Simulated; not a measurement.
A run. Input:

Input:
```yaml
crystal:
  lattice:
    - [6.3216324787, 0.0, 0.0]
    - [0.0, 5.9767586373, 0.0]
    - [0.0, 0.0, 6.0775813797]
  atoms:
    - { symbol: Hf, position: [0.0586259616, 0.2803761943, 0.2502826451] }
    - { symbol: Hf, position: [0.9413740384, 0.7196238057, 0.7502826451] }
    - { symbol: Hf, position: [0.4413740384, 0.2803761943, 0.7502826451] }
    - { symbol: Hf, position: [0.5586259616, 0.7196238057, 0.2502826451] }
    - { symbol: S, position: [0.3851682237, 0.086470829, 0.3625090855] }
    - { symbol: S, position: [0.6148317763, 0.913529171, 0.8625090855] }
    - { symbol: S, position: [0.1148317763, 0.086470829, 0.8625090855] }
    - { symbol: S, position: [0.8851682237, 0.913529171, 0.3625090855] }
    - { symbol: S, position: [0.7519314123, 0.4321001262, 0.5002082694] }
    - { symbol: S, position: [0.2480685877, 0.5678998738, 0.0002082694] }
    - { symbol: S, position: [0.7480685877, 0.4321001262, 0.0002082694] }
    - { symbol: S, position: [0.2519314123, 0.5678998738, 0.5002082694] }
kpoints:
  mp_grid: { grid: [5, 5, 5] }
basis: { xc_grid: 2 }
hamiltonian:
  xc: pbesol
  pseudopotentials: { paw: { folder: ./paw }, kind: paw }
scf:
  occupations: { method: gaussian, width: 0.01 }
relax:
  f_tol: 0.002
  max_steps: 60
  cell: { stress_tol: 0.015 }
output: { eigenvalues: true }
```

Output (shortened):

```
Pseudopotential: Hf, paw, valence charge 26
Pseudopotential: S, paw, valence charge 6
Functional definition: PBEsol
Crystal: 12 atoms, lattice volume = 229.628 Å³
Basis set: ecut = 420 eV, 4487 PW (Γ), exchange–correlation on 90×80×90 points (8 copies of the dense FFT grid, shifted against one another)
Bands: 92, of which v1, the nominal top of the filled ones, is band 76 counted from 1 (75 counted from 0)
Symmetry: 4 space group operations
Space group: Pca21 (ITA 29), of the structure as read, at distance tolerance 6.1e-5 Å
k-points: 27 of 125 (time reversal used)
SCF iter   1: F=—  HF=-69494.591540 eV  |F-HF|=—  |Δ(HF+E_count)|=         —  Δρ=5.35e-2  dr2=8.55e0  ethr=3.10e-3  ⟨swp⟩=6.8  Hψ=9300  notcnv=0
preconditioner: auto → Resta (q_TF=auto, 2.547 Å⁻¹)
SCF iter   2: F=—  HF=-69492.684547 eV  |F-HF|=—  |Δ(HF+E_count)|=    1.91e0  Δρ=2.34e-2  dr2=1.13e0  ethr=3.10e-3  ⟨swp⟩=4.0  Hψ=5220  notcnv=0  defer=281
SCF iter   3: F=—  HF=-69492.343763 eV  |F-HF|=—  |Δ(HF+E_count)|=   3.41e-1  Δρ=1.13e-2  dr2=2.95e-1  ethr=7.46e-4  ⟨swp⟩=2.0  Hψ=3947  notcnv=0  defer=281
SCF iter   4: F=—  HF=-69492.262734 eV  |F-HF|=—  |Δ(HF+E_count)|=   8.10e-2  Δρ=4.62e-3  dr2=4.72e-2  ethr=1.94e-4  ⟨swp⟩=3.0  Hψ=4557  notcnv=0  defer=281
SCF iter   5: F=—  HF=-69492.265369 eV  |F-HF|=—  |Δ(HF+E_count)|=   2.63e-3  Δρ=1.37e-3  dr2=4.70e-3  ethr=3.10e-5  ⟨swp⟩=2.0  Hψ=3901  notcnv=0  defer=281
SCF iter   6: F=—  HF=-69492.265462 eV  |F-HF|=—  |Δ(HF+E_count)|=   9.32e-5  Δρ=2.96e-4  dr2=2.49e-4  ethr=3.09e-6  ⟨swp⟩=2.0  Hψ=3926  notcnv=0  defer=281
SCF iter   7: F=—  HF=-69492.265623 eV  |F-HF|=—  |Δ(HF+E_count)|=   1.61e-4  Δρ=1.15e-4  dr2=4.57e-5  ethr=1.64e-7  ⟨swp⟩=2.0  Hψ=4255  notcnv=0  defer=281
SCF iter   8: F=—  HF=-69492.265391 eV  |F-HF|=—  |Δ(HF+E_count)|=   2.32e-4  Δρ=3.64e-5  dr2=4.43e-6  ethr=3.01e-8  ⟨swp⟩=2.0  Hψ=4104  notcnv=0  defer=281
SCF iter  10: F=-69492.265391 eV  HF=-69492.265391 eV  |F-HF|=3.03e-9  |Δ(HF+E_count)|=   1.31e-8  Δρ=2.40e-6  dr2=1.61e-8  ethr=6.58e-11  ⟨swp⟩=13.3  Hψ=13944  notcnv=0
SCF 1 converged in 10 iterations: F = -69492.265391 eV  dr2 = 1.61e-8
relax step   1: F+E_penalty+E_count = -69492.26539085 eV  Δ(F+E_penalty+E_count) = +0.000e0 eV  max|allowed force component| = 4.056e-3 eV/Å  Δτ_max = 0.0000 Å  P = -0.004 GPa  Ω = 229.628 Å³  (10 SCF iters, dr2 threshold 1.00e-7 eV, accepted)
Crystal: 12 atoms, lattice volume = 229.655 Å³
iter 1 solved again at ethr=1.24e-8 eV; its pass at ethr=3.10e-3 eV (dr2=1.89e-5 eV) is discarded
SCF iter   1: F=—  HF=-69492.265574 eV  |F-HF|=—  |Δ(HF+E_count)|=         —  Δρ=1.21e-4  dr2=1.97e-5  ethr=1.24e-8  ⟨swp⟩=3.1  Hψ=10475  notcnv=0
preconditioner: auto → Resta (q_TF=auto, 2.547 Å⁻¹)
SCF iter   2: F=—  HF=-69492.265468 eV  |F-HF|=—  |Δ(HF+E_count)|=   1.06e-4  Δρ=6.68e-5  dr2=5.65e-6  ethr=1.24e-8  ⟨swp⟩=1.0  Hψ=2484  notcnv=0
SCF iter   3: F=—  HF=-69492.265389 eV  |F-HF|=—  |Δ(HF+E_count)|=   7.88e-5  Δρ=9.39e-6  dr2=2.00e-7  ethr=3.72e-9  ⟨swp⟩=2.7  Hψ=3965  notcnv=0
SCF iter   4: F=—  HF=-69492.265389 eV  |F-HF|=—  |Δ(HF+E_count)|=   1.79e-8  Δρ=3.71e-6  dr2=3.41e-8  ethr=1.32e-10  ⟨swp⟩=2.0  Hψ=4440  notcnv=0
SCF iter   5: F=—  HF=-69492.265389 eV  |F-HF|=—  |Δ(HF+E_count)|=   2.32e-8  Δρ=1.80e-6  dr2=7.04e-9  ethr=2.24e-11  ⟨swp⟩=2.0  Hψ=4536  notcnv=0
SCF iter   6: F=—  HF=-69492.265389 eV  |F-HF|=—  |Δ(HF+E_count)|=  8.15e-10  Δρ=5.88e-7  dr2=1.04e-9  ethr=4.63e-12  ⟨swp⟩=2.0  Hψ=4014  notcnv=0
SCF iter   7: F=-69492.265389 eV  HF=-69492.265389 eV  |F-HF|=4.37e-11  |Δ(HF+E_count)|=  1.02e-10  Δρ=1.52e-7  dr2=6.08e-11  ethr=1.00e-12  ⟨swp⟩=7.2  Hψ=10007  notcnv=0
SCF 2 converged in 7 iterations: F = -69492.265389 eV  dr2 = 6.08e-11
relax step   2: F+E_penalty+E_count = -69492.26538905 eV  Δ(F+E_penalty+E_count) = +1.800e-6 eV  max|allowed force component| = 4.944e-3 eV/Å  Δτ_max = 0.0028 Å  P = +0.002 GPa  Ω = 229.655 Å³  energy of the carried Pulay correction = -7.241e-6 eV  (7 SCF …
Crystal: 12 atoms, lattice volume = 229.648 Å³
iter 1 solved again at ethr=2.42e-9 eV; its pass at ethr=3.10e-3 eV (dr2=3.68e-6 eV) is discarded
SCF iter   1: F=—  HF=-69492.265519 eV  |F-HF|=—  |Δ(HF+E_count)|=         —  Δρ=5.29e-5  dr2=3.78e-6  ethr=2.42e-9  ⟨swp⟩=3.0  Hψ=10125  notcnv=0
preconditioner: auto → Resta (q_TF=auto, 2.547 Å⁻¹)
SCF iter   2: F=—  HF=-69492.265414 eV  |F-HF|=—  |Δ(HF+E_count)|=   1.05e-4  Δρ=2.88e-5  dr2=1.02e-6  ethr=2.42e-9  ⟨swp⟩=1.0  Hψ=2484  notcnv=0
SCF iter   3: F=—  HF=-69492.265414 eV  |F-HF|=—  |Δ(HF+E_count)|=   1.22e-7  Δρ=4.14e-6  dr2=2.92e-8  ethr=6.69e-10  ⟨swp⟩=2.0  Hψ=3121  notcnv=0
SCF iter   4: F=—  HF=-69492.265414 eV  |F-HF|=—  |Δ(HF+E_count)|=  2.62e-10  Δρ=9.79e-7  dr2=2.66e-9  ethr=1.92e-11  ⟨swp⟩=2.0  Hψ=4138  notcnv=0
SCF iter   5: F=-69492.265414 eV  HF=-69492.265414 eV  |F-HF|=1.72e-9  |Δ(HF+E_count)|=  3.49e-10  Δρ=5.66e-7  dr2=7.07e-10  ethr=1.26e-12  ⟨swp⟩=7.6  Hψ=12415  notcnv=0
SCF 3 converged in 5 iterations: F = -69492.265414 eV  dr2 = 7.07e-10
relax step   3: F+E_penalty+E_count = -69492.26541359 eV  Δ(F+E_penalty+E_count) = -2.454e-5 eV  max|allowed force component| = 1.261e-3 eV/Å  Δτ_max = 0.0011 Å  P = +0.002 GPa  Ω = 229.648 Å³  energy of the carried Pulay correction = -5.335e-6 eV  (5 SCF …
Crystal: 12 atoms, lattice volume = 229.648 Å³
iter 1 solved again at ethr=4.03e-7 eV; its pass at ethr=3.10e-3 eV (dr2=6.12e-4 eV) is discarded
SCF iter   1: F=—  HF=-69492.265617 eV  |F-HF|=—  |Δ(HF+E_count)|=         —  Δρ=1.72e-6  dr2=5.33e-9  ethr=4.03e-7  ⟨swp⟩=4.1  Hψ=17613  notcnv=0
preconditioner: auto → Resta (q_TF=auto, 2.547 Å⁻¹)
SCF iter   2: F=—  HF=-69492.265426 eV  |F-HF|=—  |Δ(HF+E_count)|=   1.91e-4  Δρ=9.45e-7  dr2=2.25e-9  ethr=3.51e-12  ⟨swp⟩=5.0  Hψ=8737  notcnv=0
SCF iter   3: F=—  HF=-69492.265426 eV  |F-HF|=—  |Δ(HF+E_count)|=  2.62e-10  Δρ=6.26e-7  dr2=8.80e-10  ethr=1.48e-12  ⟨swp⟩=1.0  Hψ=2485  notcnv=0
SCF iter   4: F=—  HF=-69492.265426 eV  |F-HF|=—  |Δ(HF+E_count)|=  1.16e-10  Δρ=2.00e-7  dr2=1.06e-10  ethr=1.00e-12  ⟨swp⟩=1.4  Hψ=2510  notcnv=0
SCF iter   5: F=—  HF=-69492.265426 eV  |F-HF|=—  |Δ(HF+E_count)|=    0.00e0  Δρ=1.12e-7  dr2=2.82e-11  ethr=1.00e-12  ⟨swp⟩=1.0  Hψ=2484  notcnv=0
SCF iter   6: F=-69492.265426 eV  HF=-69492.265426 eV  |F-HF|=2.91e-11  |Δ(HF+E_count)|=    0.00e0  Δρ=4.90e-8  dr2=6.21e-12  ethr=1.00e-12  ⟨swp⟩=6.4  Hψ=12038  notcnv=0
SCF 4 converged in 6 iterations: F = -69492.265426 eV  dr2 = 6.21e-12
relax step   4: F+E_penalty+E_count = -69492.26542551 eV  Δ(F+E_penalty+E_count) = -1.192e-5 eV  max|allowed force component| = 1.259e-3 eV/Å  Δτ_max = 0.0000 Å  P = +0.002 GPa  Ω = 229.648 Å³  stress off target by 6.88e-3 GPa  SCF on the basis re-selected at …
basis re-selected at this cell: Δ(F+E_penalty+E_count) = -1.192e-5 eV, ΔP = +0.000 GPa vs the last step
the relaxation is at rest under the 4 symmetry operations that the run kept from its start: a minimum is not shown …
SCF converged after 6 iterations
Free energy (F): -69492.265426 eV
Harris-Foulkes:  -69492.265426 eV  (|F-HF|=2.91e-11)
Internal energy: -69492.265426 eV  (E = F + TS)
E sigma→0 (E₀):  -69492.265426 eV
Fermi energy:    11.845347 eV
--- Per-component energies (eV) ---
  E_band       = -562.236041
  E_kinetic    = 2475.757528
  E_local      = -32481.237094  (includes V_loc(G=0)·N_el)
  E_nonlocal   = 545.608881
  E_hartree    = 15450.458214
  E_xc         = -1764.601111
  E_vxc        = -1682.212343  (∫ρ·V_xc dr)
  E_paw        = -35042.318866  (= ΣΔE_a)
  E_vpaw       = -321.070132  (= ΣTr[D̂ρ^β])
  E_aug_tail   = 0.000391  (compensation charges beyond the density's cutoff)
  E_ewald      = -18681.433188
  E_core_change = 5.499820  (= ΣΔE_core)
  E_smearing   =  0.000000  (= −TS)
  E_closure    = 0.000000  (closes the sum)
  Σ components = -69492.265426   (vs F -69492.265426, Δ=0.00e0)
  [band-id]    e_kinetic+e_local+e_nonlocal+2·e_hartree+e_vxc+e_vpaw+e_augmentation_tail = -562.236342   (vs E_band -562.236041, Δ=-3.01e-4)
--- Forces (eV/Å), atoms counted from 1 ---
  atom   1  Hf     0.00052222    -0.00001819    -0.00086201
  atom   2  Hf    -0.00052222     0.00001819    -0.00086201
  atom   3  Hf    -0.00052222    -0.00001819    -0.00086201
  atom   4  Hf     0.00052222     0.00001819    -0.00086201
  atom   5  S      0.00001494     0.00028985     0.00125944
  atom   6  S     -0.00001494    -0.00028985     0.00125944
  atom   7  S     -0.00001494     0.00028985     0.00125944
  atom   8  S      0.00001494    -0.00028985     0.00125944
  atom   9  S     -0.00082728     0.00027680    -0.00039744
  atom  10  S      0.00082728    -0.00027680    -0.00039744
  atom  11  S      0.00082728     0.00027680    -0.00039744
  atom  12  S     -0.00082728    -0.00027680    -0.00039744
  max |Σ_I F_I| component: 4.12e-8 eV/Å
--- Stress (GPa, compression-positive) ---
        0.006878       0.000000       0.000000
        0.000000      -0.000003       0.000000
        0.000000       0.000000       0.000371
  P = ⅓ Tr σ = 0.0024 GPa (0.024 kbar)
--- Band table (eV; the first three rows and the last of 27) ---
  k-point 0: bands = ["-51.0901", "-51.0889", "-51.0883", "-51.0883", "-19.7944", "-19.7716", "-19.7642", "-19.7573", "-19.7326", "-19.7222", "-19.7212", "-19.7087", "-19.6989", "-19.6961", "-19.6944", "-19.6758", "-2.9988", "-1.4672", "-1.3173", "-1.1827", …
  k-point 1: bands = ["-51.0900", "-51.0888", "-51.0884", "-51.0884", "-19.7892", "-19.7695", "-19.7664", "-19.7624", "-19.7264", "-19.7251", "-19.7190", "-19.7180", "-19.6992", "-19.6952", "-19.6906", "-19.6768", "-2.8712", "-1.5052", "-1.4205", "-1.1911", …
  k-point 2: bands = ["-51.0895", "-51.0889", "-51.0887", "-51.0885", "-19.7766", "-19.7695", "-19.7685", "-19.7678", "-19.7311", "-19.7304", "-19.7181", "-19.7160", "-19.6992", "-19.6974", "-19.6842", "-19.6796", "-2.5114", "-1.9974", "-1.3137", "-1.2270", …
  k-point 26: bands = ["-51.0892", "-51.0890", "-51.0887", "-51.0886", "-19.7791", "-19.7787", "-19.7723", "-19.7703", "-19.7271", "-19.7221", "-19.7191", "-19.7152", "-19.6939", "-19.6887", "-19.6883", "-19.6846", "-1.9047", "-1.6199", "-1.5555", "-1.3988", …
--- Relaxed structure (3 steps of the walk, 3 accepted, 1 SCFs on fresh bases) ---
  F+E_penalty+E_count = -69492.26542551 eV   max|allowed force component| = 1.259e-3 eV/Å   (the final SCF, on the basis selected at the relaxed cell)
  cell:  # Å, volume = 229.6478 Å³
    - [6.321474939428435, 0.0, 0.0]
    - [0.0, 5.978291511888057, 0.0]
    - [0.0, 0.0, 6.07668578680768]
  atoms:
    - { symbol: Hf, position: [0.058597373208469944, 0.28033492457034487, 0.2502436492438388] }
    - { symbol: Hf, position: [0.9414026267915299, 0.719665075429655, 0.7502436492438388] }
    - { symbol: Hf, position: [0.44140262679153003, 0.28033492457034487, 0.7502436492438388] }
    - { symbol: Hf, position: [0.5585973732084698, 0.719665075429655, 0.2502436492438388] }
    - { symbol: S, position: [0.38497633342102844, 0.08626184952934388, 0.3626261410786556] }
    - { symbol: S, position: [0.6150236665789713, 0.9137381504706558, 0.8626261410786555] }
    - { symbol: S, position: [0.11502366657897152, 0.08626184952934388, 0.8626261410786555] }
    - { symbol: S, position: [0.8849763334210283, 0.9137381504706558, 0.3626261410786556] }
    - { symbol: S, position: [0.7518442958410589, 0.43220932167071024, 0.5001302096775052] }
    - { symbol: S, position: [0.24815570415894092, 0.5677906783292894, 0.0001302096775053643] }
    - { symbol: S, position: [0.7481557041589408, 0.43220932167071024, 0.0001302096775053643] }
    - { symbol: S, position: [0.251844295841059, 0.5677906783292894, 0.5001302096775052] }
```

Cost: around 3 core-minutes (rough) on shared cores.

Space group Pca2_1. The crystal is hypothetical: HfS2 built on the polar orthorhombic structure type of HfO2, with S on the O sites; neither database checked (COD, Materials Project) lists it. HfS2 at ambient conditions is a layered crystal of the CdI2 type. The cell was relaxed with PBEsol under the symmetry of its start; whether a distortion lowers the energy is not shown. The run is not spin-polarised. Scalar-relativistic: spin–orbit coupling is off unless named, which matters more the heavier the elements.

Potentials: the earlier of the program's two PAW sets. The files were generated under PBE; for other functionals the program regenerates the frozen cores, and for LDA and PBEsol the local potential too.

The program is a plane-wave DFT code.
